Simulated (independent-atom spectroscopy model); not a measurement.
Model calculation of the specular X-ray reflectivity by Parratt recursion with Névot-Croce roughness and Henke factors; no beam divergence or background; θ is the grazing angle of incidence, not 2θ. Photon energy 17479.3 eV (λ = 0.7093 Å).

Q: A film of Be lies on Al₂O₃ (density 3.95 g/cm³, roughness 0.59 nm). What thickness, density and surface roughness give this curve?

(θ (°), log₁₀ R): (0.060, 0.00), (0.070, 0.00), (0.080, 0.00), (0.090, 0.00), (0.100, 0.00), (0.110, 0.00), (0.120, -0.01), (0.130, -0.02), (0.140, -0.67), (0.150, -1.42), (0.160, -1.25), (0.170, -1.36), (0.180, -2.15), (0.190, -1.86), (0.200, -1.74), (0.210, -2.33), (0.220, -2.53), (0.230, -2.07), (0.240, -2.35), (0.250, -3.27), (0.260, -2.48), (0.270, -2.43), (0.280, -3.17), (0.290, -3.07), (0.300, -2.63), (0.310, -2.93), (0.320, -3.96), (0.330, -2.98), (0.340, -2.92), (0.350, -3.66), (0.360, -3.60), (0.370, -3.08), (0.380, -3.33), (0.390, -4.62), (0.400, -3.44), (0.410, -3.29), (0.420, -3.93), (0.430, -4.18), (0.440, -3.47), (0.450, -3.62), (0.460, -4.99), (0.470, -3.90), (0.480, -3.62), (0.490, -4.11), (0.500, -4.89), (0.510, -3.85), (0.520, -3.87), (0.530, -4.93), (0.540, -4.38), (0.550, -3.93)

A: The curve was made with thickness 55.9 nm, density 1.62 g/cm³ and roughness 0.18 nm. In a fit the fringe spacing fixes the thickness, the fringe contrast the density (the film is lighter than the substrate, whose critical angle can dominate), and the decay at high angle the roughness. Three successive clear minima on this grid, from 0.46° to 0.53°, give λ/(2Δsin θ) ≈ 58 nm without a refraction correction.
